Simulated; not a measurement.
**HfH2 and its competing phases**

Theory: DFT PBE, scalar-relativistic, plane waves, PAW. Settings: cutoff 420 eV, Γ-centred meshes spaced at most about 0.3 Å⁻¹, and about 0.25 Å⁻¹ or finer for metals (2π included), Gaussian smearing. No spin polarisation.

Energies over the elements count from the elements' standard structures at the same level (H₂ as a molecule), with no fitted energy shifts.

All energies are static (0 K, no zero-point motion). Spin–orbit coupling, which can matter for Hf, is left out. With hydrogen, zero-point motion can shift formation energies by some tens of meV/atom.

The competitors are the elements and 2 reference phases of this chemical system (from databases or known types: HfH2, HfH3), relaxed at the same level; other known phases may be missing.

The candidate was reached from: random cell.

```yaml
crystal:
  lattice:
    - [3.35681, 0.00000, 0.00000]
    - [-1.67840, 2.90708, 0.00000]
    - [0.00000, 0.00000, 3.76762]
  atoms:
    - { symbol: Hf, position: [0.33333, 0.66667, 0.96046] }
    - { symbol: H, position: [0.33333, 0.66667, 0.46101] }
    - { symbol: H, position: [0.66667, 0.33333, 0.07616] }
```

Problem. Where does it stand against these competitors?

Solution. Not the lowest form: another structure of the same formula lies lower. Its formation energy is 0.098 eV/atom. The lowest competing phase at this composition is this:

```tsv
phase	space group	source	share of atoms	ΔE_f (eV/atom)
HfH2	I4/mmm (No. 139)	COD	1.0000	-0.473
```

The candidate lies 0.57 eV/atom above this phase. The candidate matches no cell in the subsets of the Crystallography Open Database and the Materials Project at hand. The margin is far too high for a likely synthesis.
